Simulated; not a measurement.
ZnGeO₃ in space group R-3 (No. 148; Zn on 6c, Ge on 6c, O on 18f) at seven volumes, r²SCAN in a plane-wave PAW code, shape and atoms relaxed at each. One row is withheld.

```csv
V (Å³/atom),P (GPa),gap on the k-mesh (eV)
8.974,22.83,3.99
9.270,13.88,3.72
9.566,?,?
9.862,0.01,3.21
10.158,-5.16,2.98
10.454,-9.15,2.77
10.749,-11.59,2.61
```

Task: Fit the shown pressures and predict the withheld one.

Result: P = (3/2)B₀(x^(7/2) − x^(5/2))[1 + (3/4)(B′ − 4)(x − 1)] with x = (V₀/V)^(2/3). Least squares on the six rows gives V₀ = 9.857 Å³/atom, B₀ = 182 GPa, B′ = 6.43. At V = 9.566, x = 1.0202 and P = 6.00 GPa. The run itself gave 6.32 GPa.

Task: Do the same for the gap.

Result: A parabola in y = ln(V/V₀) gives E_g = 3.21 + (-7.7)y + (8)y² eV; at y = -0.0300 that is 3.45 eV. The run gave 3.46 eV.

The workflow started from a Materials Project entry (that database holds measured and hypothetical structures alike); the Crystallography Open Database copy checked does not list it. Its standing as an ambient phase is unchecked. The cell was relaxed with r²SCAN under the symmetry of its start; whether a distortion lowers the energy is not shown. Spin–orbit coupling is left out wherever it is not named.

Potentials: the later of the program's two PAW sets.
